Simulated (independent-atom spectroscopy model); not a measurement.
X-ray reflectivity of Cu / VO₂ / Cr / In₂O₃ / SrTiO₃

Model calculation of the specular X-ray reflectivity by Parratt recursion with Névot-Croce roughness and Henke factors; no beam divergence or background; θ is the grazing angle of incidence, not 2θ. Photon energy 6930.3 eV; layers from the top.

```
 layer  density (g/cm³)  thickness (nm)  roughness of its top (nm)
    Cu             8.29              18                       0.23
   VO₂             4.06            5.82                       0.99
    Cr             6.84            14.3                        0.1
 In₂O₃             7.11             9.4                       0.67
SrTiO₃             5.12       substrate                       0.32
```

(θ (°), log₁₀ R): (0.070, 0.00), (0.090, -0.01), (0.110, -0.01), (0.130, -0.01), (0.150, -0.01), (0.170, -0.01), (0.190, -0.01), (0.210, -0.01), (0.230, -0.01), (0.250, -0.02), (0.270, -0.02), (0.290, -0.02), (0.310, -0.02), (0.330, -0.03), (0.350, -0.03), (0.370, -0.04), (0.390, -0.05), (0.410, -0.08), (0.430, -0.12), (0.450, -0.16), (0.470, -0.25), (0.490, -0.42), (0.510, -0.75), (0.530, -1.77), (0.550, -1.56), (0.570, -1.08), (0.590, -1.01), (0.610, -1.04), (0.630, -1.08), (0.650, -1.22), (0.670, -1.55), (0.690, -2.22), (0.710, -2.53), (0.730, -2.09), (0.750, -1.94), (0.770, -1.86), (0.790, -1.77), (0.810, -1.74), (0.830, -1.84), (0.850, -2.10), (0.870, -2.40), (0.890, -2.42), (0.910, -2.32), (0.930, -2.36), (0.950, -2.50), (0.970, -2.55), (0.990, -2.46), (1.010, -2.45), (1.030, -2.60), (1.050, -2.88), (1.070, -2.86), (1.090, -2.60), (1.110, -2.47), (1.130, -2.49), (1.150, -2.60), (1.170, -2.71), (1.190, -2.76), (1.210, -2.84), (1.230, -3.09), (1.250, -3.58)

The reflectivity stays below one half from 0.49° on. Away from its ends the grid shows 5 minima deeper than 0.02 in log₁₀ R, and log₁₀ R is -3.6 at 1.25°.
